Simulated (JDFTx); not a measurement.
Ta2H(010) slab cut from bulk Ta2H (space group C222, indices of the conventional cell, lattice of the Materials Project entry mp-24082, not re-optimised): 10 atoms in 7 planes, a 1x1 cell of 16.37 Å² (|a| = 3.441, |b| = 4.759 Å), 7.2 Å between the outermost planes, H outermost, slab composition Ta6H4, cell height 23.1 Å, 6×6×1 k mesh, Fermi smearing 0.01 Ha, no spin polarisation. Whether this polymorph is the ambient one wasn't checked. Neither spin polarisation nor a larger cell was tried.

Profiles through the double layer of this slab, charged, in SCCS (g09 parameters), water, 1 M NaF; PBE, GBRV ultrasoft potentials, plane waves to 20/100 Ha, JDFTx (a modified build). z is the height above the outermost atoms, φ the plane-averaged electrostatic potential energy of an electron (zero in the bulk liquid), ρ_b the bound charge of solvent and ions, s the cavity shape function (0 in the solid, 1 in the liquid).

```csv
z (Å),n (e/Å³),s,φ (eV),ρ_b (10⁻³ e/Å³)
0.80,0.0280,0.00,-0.277,-0.03
1.27,0.0086,0.00,0.041,0.77
1.73,0.0027,0.12,0.023,3.17
2.19,0.0009,0.97,0.016,1.12
2.65,0.0003,1.00,0.014,0.33
3.11,0.0001,1.00,0.012,0.11
3.58,0.0000,1.00,0.011,0.04
4.04,0.0000,1.00,0.009,0.02
4.50,0.0000,1.00,0.008,0.01
4.96,0.0000,1.00,0.007,0.01
5.42,0.0000,1.00,0.006,0.00
5.89,0.0000,1.00,0.005,0.00
6.35,0.0000,1.00,0.004,0.00
6.81,0.0000,1.00,0.004,0.00
7.27,0.0000,1.00,0.003,0.00
7.73,0.0000,1.00,0.003,0.00
```

Is the electrode positively or negatively charged, and roughly by how much?

Negatively: σ = -4.1 μC/cm² per face. The liquid's bound charge is of the opposite sign overall, and far from the surface φ decays with the screening length (3.0 Å).
